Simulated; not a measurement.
LaAsRh:
```yaml
crystal:
  lattice:
    - [-2.10062, 2.10062, 7.48947]
    - [2.10062, -2.10062, 7.48947]
    - [2.10062, 2.10062, -7.48947]
  atoms:
    - { symbol: As, position: [0.25029, 0.25029, 0.00000] }
    - { symbol: As, position: [0.00029, 0.50029, 0.50000] }
    - { symbol: Rh, position: [0.41523, 0.41523, 0.00000] }
    - { symbol: Rh, position: [0.16523, 0.66523, 0.50000] }
    - { symbol: La, position: [0.83038, 0.83038, 0.00000] }
    - { symbol: La, position: [0.58038, 0.08038, 0.50000] }
```

Relaxed with r²SCAN. Special points in fractions of this cell's reciprocal vectors: Γ (0.000, 0.000, 0.000); X (0.000, 0.000, 0.500); N (0.000, 0.500, 0.000); M (0.500, 0.500, -0.500); S (0.270, 0.730, -0.270); S0 (-0.270, 0.270, 0.270); R (-0.039, 0.039, 0.500); G (0.500, 0.500, -0.039).

Q: List the band energies nearest the Fermi level at these points for r²SCAN in a plane-wave PAW code.

A: In eV from the Fermi level; about four levels below and three above (degenerate sets whole), none deeper than 8.9 eV; points with the same levels are listed once.

```
k                    below                above
-  -----------------------  -------------------
Γ  -2.09 -1.84 -0.79 -0.79       0.39 0.45 0.45
X  -1.33 -1.33 -0.61 -0.61  0.59 0.59 2.56 2.56
N  -1.30 -0.94 -0.84 -0.28       0.94 1.01 1.66
M  -1.15 -1.15 -1.14 -1.14  0.60 0.60 1.16 1.16
S  -1.26 -1.03 -1.01 -0.11       0.71 1.09 1.93
R  -1.33 -1.33 -0.61 -0.61  0.60 0.60 2.55 2.55
```

Space group I4_1md. The workflow started from an entry of the Crystallography Open Database (COD). Whether it is the stable phase at ambient conditions was not checked. The cell was relaxed with r²SCAN under the symmetry of its start; whether a distortion lowers the energy is not shown. The run is not spin-polarised. Spin–orbit coupling is left out wherever it is not named.

Potentials: the later of the program's two PAW sets.
